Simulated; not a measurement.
BAs in space group Pnma (No. 62; B on 4c, As on 4c) at seven volumes, DFT-LDA with PAW potentials, shape and atoms relaxed at each. One row is withheld.

```tsv
V (Å³/atom)	P (GPa)	gap on the k-mesh (eV)
14.118	11.90	0.43
14.583	7.78	0.39
15.049	3.65	0.39
15.514	0.00	0.40
15.980	?	?
16.445	-5.91	0.42
16.910	-8.26	0.44
```

Question: Fit the shown pressures and predict the withheld one.

Answer: P = (3/2)B₀(x^(7/2) − x^(5/2))[1 + (3/4)(B′ − 4)(x − 1)] with x = (V₀/V)^(2/3). Least squares on the six rows gives V₀ = 15.530 Å³/atom, B₀ = 111 GPa, B′ = 2.79. At V = 15.980, x = 0.9811 and P = -3.05 GPa. The run itself gave -3.17 GPa.

Question: Do the same for the gap.

Answer: A parabola in y = ln(V/V₀) gives E_g = 0.39 + (0.2)y + (5)y² eV; at y = 0.0286 that is 0.40 eV. The run gave 0.41 eV.

The start of the workflow was typed in or built on a structure type; neither database checked (COD, Materials Project) lists it. It is not the phase usual at ambient conditions (space group No. 216). The cell was relaxed with LDA under the symmetry of its start; phonons on a q-mesh show no instability. The volume moved by 23 % from the start of the relaxation. Its formation energy is positive at this level, so the cell may be metastable or incomplete. Scalar-relativistic: spin–orbit coupling is off unless named, which matters more the heavier the elements.

Potentials: the later of the program's two PAW sets.
